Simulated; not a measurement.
An input:

Input:
```yaml
crystal:
  lattice:
    - [7.6346936529, 0.0, 0.0]
    - [-3.8173468264, 6.6118386535, 0.0]
    - [0.0, 0.0, 5.2689127618]
  atoms:
    - { symbol: Nb, position: [0.3333333333, 0.6666666667, 0.0] }
    - { symbol: Nb, position: [0.6666666667, 0.3333333333, 0.0] }
    - { symbol: Nb, position: [0.6666666667, 0.3333333333, 0.5] }
    - { symbol: Nb, position: [0.3333333333, 0.6666666667, 0.5] }
    - { symbol: Nb, position: [0.7528259734, 0.0, 0.75] }
    - { symbol: Nb, position: [0.2471740266, 0.0, 0.25] }
    - { symbol: Nb, position: [0.7528259734, 0.7528259734, 0.25] }
    - { symbol: Nb, position: [0.2471740266, 0.2471740266, 0.75] }
    - { symbol: Nb, position: [0.0, 0.7528259734, 0.75] }
    - { symbol: Nb, position: [0.0, 0.2471740266, 0.25] }
    - { symbol: Si, position: [0.4019275443, 0.0, 0.75] }
    - { symbol: Si, position: [0.5980724557, 0.0, 0.25] }
    - { symbol: Si, position: [0.4019275443, 0.4019275443, 0.25] }
    - { symbol: Si, position: [0.5980724557, 0.5980724557, 0.75] }
    - { symbol: Si, position: [0.0, 0.4019275443, 0.75] }
    - { symbol: Si, position: [0.0, 0.5980724557, 0.25] }
    - { symbol: B, position: [0.0, 0.0, 0.0] }
    - { symbol: B, position: [0.0, 0.0, 0.5] }
kpoints:
  mp_grid: { grid: [6, 6, 8] }
hamiltonian:
  xc: r2scan
  pseudopotentials: { kind: paw }
scf:
  occupations: { method: gaussian, width: 0.05 }
relax:
  f_tol: 0.01
  max_steps: 60
  cell: { stress_tol: 0.015 }
output: { eigenvalues: true }
```

### Question
How many symmetry operations and irreducible k-points will the run report?

### Answer
24 operations, 35 of 288 k-points.

### Question
With a cutoff of 500 eV, how many plane waves at Γ?

### Answer
6715.

It took around 7 core-minutes (rough) on shared server cores.

Space group P6_3/mcm. The workflow started from a Materials Project entry (that database holds measured and hypothetical structures alike); the Crystallography Open Database copy checked does not list it. Whether it is the stable phase at ambient conditions was not checked. The r²SCAN relaxation kept the symmetry of its start; whether a distortion lowers the energy is not shown. The run is not spin-polarised.

Potentials: the later of the program's two PAW sets.

The program is a plane-wave DFT code.
